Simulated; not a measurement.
With PBEsol (plane waves, PAW), LuIn3 in the Cu3Au type structure (Pm-3m) relaxes to a = 4.521 Å. In has 12 nearest neighbours from 3.20 Å (cuboctahedral). Its formation energy from the elements is -37 kJ/mol of atoms, with no fitted shifts.

Electronic character: metallic (no gap). Gap from PBEsol with spin–orbit coupling: none (metallic).

An equation-of-state fit gives a bulk modulus of 65.0 GPa. The relaxed-ion elastic constants in GPa are C11 = 97.6, C12 = 45.9, C44 = 30.2. The elastic constants imply a Debye temperature near 204 K. The highest mode at Γ lies at 17.9 meV.

The workflow started from an entry of the Crystallography Open Database (COD). Its standing as an ambient phase is unchecked. The PBEsol relaxation kept the symmetry of its start; of distortions, only those at the zone centre were tested. As this level gives no gap, shear constants depend on the k-mesh and smearing (Fermi–Dirac, 0.1 eV here). The references are the lowest solids computed at this level, not always the standard phases. Scalar-relativistic: spin–orbit coupling is off unless named, which matters more the heavier the elements.

Potentials: the later of the program's two PAW sets.
